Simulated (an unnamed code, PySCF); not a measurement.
Problem. A design asks for orbital gap 8.8 to 12 eV (CAM-B3LYP/def2-TZVP, PySCF); atomisation energy 680 to 1000 kcal/mol (CCSD(T)/CBS(cc-pV(T+d)Z,cc-pV(Q+d)Z) + [CCSDT(Q) - CCSD(T)]/cc-pV(D+d)Z + core + X2C, the unnamed code). Which of the computed substances qualify?

Solution. This is not unique; one that fits is 

```tsv
substance	orbital gap	atomisation energy	conditions
C2H6OS (SMILES CS(C)=O)	9.86 eV	857.5 kcal/mol	gas phase, geometry PBE0-D3(BJ)/def2-SVP; electronic, to ground-state atoms. No spin-orbit coupling
C3H5Cl (SMILES C=C(C)Cl)	9.60 eV	844.4 kcal/mol	gas phase, geometry PBE-D3(BJ)/def2-SVP; electronic, to ground-state atoms. No spin-orbit coupling
```

Stability and synthesis are not judged here.
